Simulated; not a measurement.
Polymorphs of Ir, each relaxed with r²SCAN (plane waves, PAW):

A: P6_3/mmc
a = 2.720 Å, b = 2.720 Å, c = 31.066 Å, α = 90.00°, β = 90.00°, γ = 120.00°

```
atom  site  symmetry       x       y       z
----  ----  --------  ------  ------  ------
Ir      2d      -6m2  0.6667  0.3333  0.2500
Ir      4f       3m.  0.3333  0.6667  0.1783
Ir      4e       3m.  0.0000  0.0000  0.1072
Ir      4f       3m.  0.6667  0.3333  0.0357
```

B: simple cubic (Pm-3m)
a = b = c = 2.5522 Å, α = β = γ = 90.00°

| atom | site | symmetry | x | y | z |
|---|---|---|---|---|---|
| Ir | 1a | m-3m | 0.0000 | 0.0000 | 0.0000 |

C: diamond (Fd-3m)
a = b = c = 5.526 Å, α = β = γ = 90.00°

```tsv
atom	site	symmetry	x	y	z
Ir	8b	-43m	0.5000	0.5000	0.5000
```

Q: Rank these by energy per atom at 0 K (lowest first), as r²SCAN gives it.

A: A (+0 meV/atom), C (+1003 meV/atom), B (+1028 meV/atom)

Constructed cells (a structure type filled with these elements, in neither database checked): B. Typed or built starts, not in the databases checked: C. Not the usual ambient phase: A; B; C. All cells were relaxed under the symmetry of their starts (and spin orders); stability against distortions was not tested throughout. Rows with no word on spin ran without spin polarisation. Scalar-relativistic: spin–orbit coupling is off unless named, which matters more the heavier the elements.

Energies hold the estimated change up to a 700 eV cutoff; steps of a few meV lie near the error of the meshes.

Potentials: the earlier of the program's two PAW sets.
